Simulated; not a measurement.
InP in space group P4_2/mnm (No. 136; In on 4g, P on 4f) at seven volumes, the unnamed program at the PBEsol level (PAW), shape and atoms relaxed at each. One row is withheld.

| V (Å³/atom) | P (GPa) | gap on the k-mesh (eV) |
|---|---|---|
| 24.381 | 7.00 | 1.16 |
| 25.184 | 4.29 | 1.01 |
| 25.988 | 1.97 | 0.86 |
| 26.792 | 0.00 | 0.71 |
| 27.596 | -1.68 | 0.56 |
| 28.399 | ? | ? |
| 29.203 | -4.31 | 0.25 |

Question: Fit the shown pressures and predict the withheld one.

Answer: Third-order Birch–Murnaghan: P = (3/2)B₀(x^(7/2) − x^(5/2))[1 + (3/4)(B′ − 4)(x − 1)] with x = (V₀/V)^(2/3). Least squares on the six rows gives V₀ = 26.793 Å³/atom, B₀ = 60.41 GPa, B′ = 4.37. At V = 28.399, x = 0.9619 and P = -3.10 GPa. The run itself gave -3.11 GPa.

Question: Do the same for the gap.

Answer: A parabola in y = ln(V/V₀) gives E_g = 0.71 + (-5.1)y + (-3)y² eV; at y = 0.0582 that is 0.40 eV. The run gave 0.41 eV.

The start of the workflow was typed in or built on a structure type; neither database checked (COD, Materials Project) lists it. It is not the phase usual at ambient conditions (space group No. 216). Symmetry was held in the PBEsol relaxation; its stability against distortions is not shown here. The volume moved by 20 % from the start of the relaxation. Spin–orbit coupling is left out wherever it is not named.

Potentials: the earlier of the program's two PAW sets. The files were generated under PBE; for other functionals the program regenerates the frozen cores, and for LDA and PBEsol the local potential too.
